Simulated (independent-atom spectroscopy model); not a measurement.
Simulated: specular X-ray reflectivity by Parratt recursion with Névot-Croce roughness and Henke factors; no beam divergence or background; θ is the grazing angle of incidence, not 2θ. Photon energy 8047.8 eV (λ = 1.5406 Å).

**Question.** A film of Nb lies on Si (density 2.33 g/cm³, roughness 0.59 nm). What thickness, density and surface roughness give this curve?

(θ (°), log₁₀ R): (0.080, -0.01), (0.110, -0.02), (0.140, -0.02), (0.170, -0.03), (0.200, -0.03), (0.230, -0.04), (0.260, -0.05), (0.290, -0.06), (0.320, -0.08), (0.350, -0.12), (0.380, -0.28), (0.410, -0.64), (0.440, -1.18), (0.470, -1.04), (0.500, -1.45), (0.530, -1.68), (0.560, -1.45), (0.590, -2.19), (0.620, -1.99), (0.650, -1.81), (0.680, -2.51), (0.710, -2.47), (0.740, -2.11), (0.770, -2.56), (0.800, -3.20), (0.830, -2.46), (0.860, -2.60), (0.890, -3.74), (0.920, -2.96), (0.950, -2.74), (0.980, -3.29), (1.010, -3.89), (1.040, -3.06), (1.070, -3.16), (1.100, -4.29), (1.130, -3.67), (1.160, -3.30), (1.190, -3.68), (1.220, -5.37), (1.250, -3.72), (1.280, -3.63), (1.310, -4.32), (1.340, -4.67), (1.370, -3.89), (1.400, -4.01), (1.430, -5.22), (1.460, -4.54), (1.490, -4.13), (1.520, -4.45), (1.550, -6.42), (1.580, -4.61), (1.610, -4.43), (1.640, -4.94), (1.670, -5.76), (1.700, -4.76), (1.730, -4.75), (1.760, -5.48), (1.790, -5.56), (1.820, -4.98), (1.850, -5.11)

**Answer.** The curve was made with thickness 38.2 nm, density 7.87 g/cm³ and roughness 0.81 nm. In a fit the fringe spacing fixes the thickness, the fringe contrast, and the critical angle where the film's is the higher one, the density, and the decay at high angle the roughness. Three successive clear minima on this grid, from 1.55° to 1.79°, give λ/(2Δsin θ) ≈ 37 nm without a refraction correction.
